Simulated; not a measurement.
Consider the following.

GaAs:
```
CELL_PARAMETERS angstrom
      4.00730     0.00000     0.00000
     -2.00365     3.47042     0.00000
      0.00000     0.00000     6.59859
ATOMIC_POSITIONS crystal
  Ga 0.33333 0.66667 0.99994
  Ga 0.66667 0.33333 0.49994
  As 0.33333 0.66667 0.37406
  As 0.66667 0.33333 0.87406
```

This is the HSE06-relaxed structure.

Question: All from HSE06 in a plane-wave PAW code, unless another level is named. Give the gap with spin–orbit coupling.

Answer: 1.17 eV (at the special points and the edges found without it).

Question: And the band gap?

Answer: 1.29 eV (direct).

Question: What about the valence-band maximum?

Answer: at Γ.

Space group P6_3mc (wurtzite). The workflow started from a Materials Project entry (that database holds measured and hypothetical structures alike); the Crystallography Open Database copy checked does not list it. It is not the phase usual at ambient conditions (space group No. 216). The HSE06 relaxation kept the symmetry of its start; whether a distortion lowers the energy is not shown. The hybrid was solved on a coarse mesh, the path and, where they were found, the r²SCAN edge points; its band edges are the extreme levels among these. Spin–orbit coupling is left out wherever it is not named.

Potentials: the earlier of the program's two PAW sets. The files were generated under PBE; for other functionals the program regenerates the frozen cores, and for LDA and PBEsol the local potential too.
